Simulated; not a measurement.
SrTiO₃:
```cif
data_O12Sr4Ti4
_chemical_formula_sum 'Sr4 Ti4 O12'
_space_group_name_H-M_alt 'I4/mcm'
_space_group_IT_number 140
_space_group_name_Hall '-I 4 2c'
_cell_length_a 5.48750
_cell_length_b 5.48750
_cell_length_c 7.80812
_cell_angle_alpha 90.000
_cell_angle_beta 90.000
_cell_angle_gamma 90.000
loop_
_atom_site_label
_atom_site_type_symbol
_atom_site_symmetry_multiplicity
_atom_site_Wyckoff_symbol
_atom_site_fract_x
_atom_site_fract_y
_atom_site_fract_z
_atom_site_occupancy
Sr1 Sr 4 b 0.00000 0.50000 0.25000 1
Ti1 Ti 4 c 0.00000 0.00000 0.00000 1
O1 O 8 h 0.22548 0.27452 0.00000 1
O2 O 4 a 0.00000 0.00000 0.25000 1
```
(The calculation used a cell of 10 atoms; values per cell refer to that cell.)

Relaxed with PBEsol.

Problem. Decompose the optical modes at the zone centre into irreducible representations, and say which are infrared and Raman allowed.

Solution. Point group 4/mmm: Γ_opt = A1g + A1u + 2A2g + 3A2u + B1g + B1u + 2B2g + 3Eg + 5Eu. Infrared: A2u, Eu. Raman: A1g, B1g, B2g, Eg.

Problem. Assign frequencies (DFPT, PBEsol in a plane-wave PAW code; without the LO–TO term).

Solution. Eu 67i, A2u 62i, Eg 34, A1g 124, Eg 136, B2g 141, Eu 159, A2u 167, Eu 245, B1u 255, A1u 424, Eu 427, B2g 429, Eg 431, A2g 464, B1g 472, Eu 523, A2u 527, A2g 820 cm⁻¹.

Subscripts of B labels follow the axes of the standard setting.

The first step of the workflow began from a Materials Project structure, measured or hypothetical; the Crystallography Open Database files this formula in space group No. 140, but the cells were not matched. It is not the phase usual at ambient conditions (space group No. 221). The PBEsol relaxation kept the symmetry of its start. At this level the phase is dynamically unstable (imaginary phonons). No spin polarisation was allowed.

Potentials: the later of the program's two PAW sets.
